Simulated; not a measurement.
Ti₃AlC:
```yaml
crystal:
  lattice:
    - [4.10535, 0.00000, 0.00000]
    - [0.00000, 4.10535, 0.00000]
    - [0.00000, 0.00000, 4.10535]
  atoms:
    - { symbol: Ti, position: [0.50000, 0.50000, 0.00000] }
    - { symbol: Ti, position: [0.00000, 0.50000, 0.50000] }
    - { symbol: Ti, position: [0.50000, 0.00000, 0.50000] }
    - { symbol: Al, position: [0.00000, 0.00000, 0.00000] }
    - { symbol: C, position: [0.50000, 0.50000, 0.50000] }
```

Relaxed with LDA.

Q: Decompose the optical modes at the zone centre into irreducible representations, and say which are infrared and Raman allowed.

A: Point group m-3m: Γ_opt = 3T1u + T2u. Infrared: T1u. Raman: none.

Q: Assign frequencies (DFPT, plane-wave PAW LDA).

A: T1u 228, T1u 264, T2u 269, T1u 724 cm⁻¹.

Space group Pm-3m (anti-perovskite). The first step of the workflow began from a Materials Project structure, measured or hypothetical; the Crystallography Open Database copy checked does not list it. Its standing as an ambient phase is unchecked. The LDA relaxation kept the symmetry of its start; of distortions, only those at the zone centre were tested. The run is not spin-polarised. As this level gives no gap, phonon frequencies hold no LO–TO term and depend on the k-mesh and smearing (Fermi–Dirac, 0.1 eV here).

Potentials: the earlier of the program's two PAW sets. The files were generated under PBE; for other functionals the program regenerates the frozen cores, and for LDA and PBEsol the local potential too.
